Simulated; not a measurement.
Given:

MgCl2:
```
CELL_PARAMETERS angstrom
      3.67485     0.00000     0.00000
     -1.83743     3.18252     0.00000
      0.00000     0.00000     6.79975
ATOMIC_POSITIONS crystal
  Mg 0.00000 0.00000 0.00000
  Cl 0.33333 0.66667 0.20187
  Cl 0.66667 0.33333 0.79813
```

This is the PBE-relaxed structure.

Task: All from the unnamed program at the PBE level (PAW), unless another level is named. Estimate the smallest direct gap on the standard path.

Result: 5.70 eV.

Task: Give the band gap.

Result: 5.66 eV (indirect).

Task: Predict the weight of the conduction-edge state by species (Voronoi cells).

Result: Cl 67 %, Mg 33 %.

Space group P-3m1 (CdI2 type). The workflow started from a Materials Project entry (that database holds measured and hypothetical structures alike); the Crystallography Open Database files this formula in space group No. 164, but the cells were not matched. Whether it is the stable phase at ambient conditions was not checked. Symmetry was held in the PBE relaxation; whether a distortion lowers the energy is not shown. The volume lies over 15 % above that of the usual cell of this phase: another minimum, or an error of the functional. A crystal of weakly bound layers computed without a dispersion correction: the cell and the soft elastic constants depend strongly on that.

Potentials: the later of the program's two PAW sets.
